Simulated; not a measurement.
Task: Ti2Ga in space group P6_3/mmc (No. 194; Ti on 2d, Ti on 2a, Ga on 2c) is relaxed with PBE in a plane-wave PAW code. What lattice parameters of the conventional cell result?

Result: a = 4.530 Å, c = 5.470 Å.

The first step of the workflow began from a Materials Project structure, measured or hypothetical; the Crystallography Open Database files this formula in space group No. 194, but the cells were not matched. Its standing as an ambient phase is unchecked. The PBE relaxation kept the symmetry of its start; its stability against distortions is not shown here. The run is not spin-polarised. Axis ratios of metals converge slowly with the k-mesh, so a and c are less sure than the volume.

Potentials: the later of the program's two PAW sets.
